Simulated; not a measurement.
Free-standing sheets of P, puckered layer and CoCl2, 1T layer are relaxed with plane-wave PAW r²SCAN+D4. Aligned at the vacuum level, what band offsets and what type of junction result?

P: VBM -5.18, CBM -4.14 eV; CoCl2: VBM -6.89, CBM -5.34 eV. Valence offset 1.71 eV (P higher), conduction offset 1.20 eV (CoCl2 lower): type III (broken gap).

Natural alignment of Kohn–Sham levels: no interface dipole, strain or quasiparticle shift.

Spin orders computed, not proven ground states: CoCl2, 1T layer ferromagnetic. All cells were relaxed under the symmetry of their starts (and spin orders); stability against distortions was not tested throughout.

Potentials: the later of the program's two PAW sets.
